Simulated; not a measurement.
ZrGaCo:
```
CELL_PARAMETERS angstrom
      6.98497     0.00000     0.00000
     -3.49249     6.04916     0.00000
      0.00000     0.00000     3.28217
ATOMIC_POSITIONS crystal
  Zr 0.40033 0.40033 0.50000
  Zr 0.00000 0.59967 0.50000
  Zr 0.59967 0.00000 0.50000
  Ga 0.73515 0.73515 0.00000
  Ga 0.00000 0.26485 0.00000
  Ga 0.26485 0.00000 0.00000
  Co 0.66667 0.33333 0.00000
  Co 0.33333 0.66667 0.00000
  Co 0.00000 0.00000 0.50000
```
The run started spin-polarised and ended ferrimagnetic.

Relaxed with r²SCAN.

Problem. Which orbitals make up the states near the Fermi level in DFT-r²SCAN with PAW potentials?

Solution. Within 0.5 eV of the Fermi level: Co 3d 37 %, Zr 4d 33 %, Ga 4p 21 %. Projections are on Löwdin-orthogonalised atomic valence shells; empty p or d shells of many metals are not among them.

Problem. Tabulate the density of states.

Solution. States/eV per cell of 9 atoms, in 0.25 eV bins, energy from the Fermi level.

| E (eV) | total | Co 3d | Zr 4d | Ga 4p |
|---|---|---|---|---|
| -7.85 | 1.47 | 0.03 | 0.11 | 0.21 |
| -7.60 | 1.83 | 0.05 | 0.17 | 0.25 |
| -7.35 | 2.68 | 0.09 | 0.31 | 0.31 |
| -7.10 | 3.43 | 0.15 | 0.49 | 0.36 |
| -6.85 | 2.10 | 0.14 | 0.33 | 0.27 |
| -6.60 | 1.92 | 0.16 | 0.37 | 0.24 |
| -6.35 | 2.31 | 0.24 | 0.55 | 0.21 |
| -6.10 | 2.16 | 0.26 | 0.57 | 0.13 |
| -5.85 | 0.00 | 0.00 | 0.00 | 0.00 |
| -5.60 | 0.00 | 0.00 | 0.00 | 0.00 |
| -5.35 | 0.33 | 0.01 | 0.06 | 0.13 |
| -5.10 | 1.26 | 0.07 | 0.20 | 0.51 |
| -4.85 | 1.29 | 0.09 | 0.22 | 0.52 |
| -4.60 | 1.68 | 0.15 | 0.29 | 0.68 |
| -4.35 | 3.32 | 0.39 | 0.66 | 1.20 |
| -4.10 | 3.74 | 0.50 | 0.96 | 1.26 |
| -3.85 | 4.18 | 0.73 | 1.18 | 1.35 |
| -3.60 | 5.02 | 1.43 | 1.24 | 1.63 |
| -3.35 | 7.95 | 3.04 | 1.85 | 2.29 |
| -3.10 | 5.68 | 2.51 | 1.35 | 1.24 |
| -2.85 | 6.42 | 3.17 | 1.56 | 1.06 |
| -2.60 | 9.95 | 5.61 | 2.26 | 1.38 |
| -2.35 | 13.86 | 8.49 | 3.09 | 1.54 |
| -2.10 | 13.42 | 9.15 | 2.39 | 1.20 |
| -1.85 | 18.22 | 13.98 | 2.48 | 0.99 |
| -1.60 | 16.15 | 11.98 | 2.31 | 0.98 |
| -1.35 | 10.29 | 7.26 | 1.54 | 0.81 |
| -1.10 | 12.62 | 9.33 | 1.68 | 0.90 |
| -0.85 | 10.59 | 6.74 | 1.77 | 1.31 |
| -0.60 | 10.46 | 4.96 | 2.82 | 1.85 |
| -0.35 | 6.46 | 2.56 | 1.97 | 1.36 |
| -0.10 | 5.93 | 2.11 | 1.93 | 1.40 |
| 0.15 | 3.12 | 1.11 | 1.10 | 0.62 |
| 0.40 | 1.87 | 0.60 | 0.72 | 0.33 |
| 0.65 | 5.63 | 3.16 | 1.68 | 0.47 |
| 0.90 | 4.88 | 1.98 | 2.32 | 0.33 |
| 1.15 | 3.88 | 1.67 | 1.76 | 0.23 |
| 1.40 | 7.53 | 2.63 | 3.76 | 0.56 |
| 1.65 | 8.49 | 1.86 | 5.17 | 0.76 |
| 1.90 | 6.10 | 1.25 | 3.79 | 0.56 |
| 2.15 | 7.97 | 1.48 | 5.36 | 0.54 |
| 2.40 | 5.18 | 0.88 | 3.59 | 0.43 |
| 2.65 | 6.67 | 1.11 | 4.46 | 0.61 |
| 2.90 | 6.71 | 0.90 | 4.70 | 0.63 |
| 3.15 | 4.31 | 0.45 | 3.13 | 0.32 |
| 3.40 | 5.21 | 0.39 | 3.37 | 0.67 |
| 3.65 | 6.87 | 0.52 | 4.13 | 0.87 |
| 3.90 | 7.78 | 0.58 | 4.35 | 1.14 |
| 4.15 | 4.74 | 0.33 | 2.40 | 0.74 |
| 4.40 | 3.57 | 0.22 | 1.66 | 0.68 |
| 4.65 | 4.33 | 0.22 | 2.03 | 0.85 |

Space group P-62m. The workflow started from a Materials Project entry (that database holds measured and hypothetical structures alike); the Crystallography Open Database copy checked does not list it. Its standing as an ambient phase is unchecked. The cell keeps a stress of up to 0.3 GPa. The cell was relaxed with r²SCAN under the symmetry of its start, as lowered by the spin order; whether a distortion lowers the energy is not shown. Spin order of the final state: ferrimagnetic, the only order run, not a proven ground state. The program gave a warning on the electronic state, which may not be the lowest. For itinerant 3d metals, meta-GGAs of the SCAN family and hybrids are commonly reported to give too large moments. Scalar-relativistic: spin–orbit coupling is off unless named, which matters more the heavier the elements.

Potentials: the later of the program's two PAW sets.
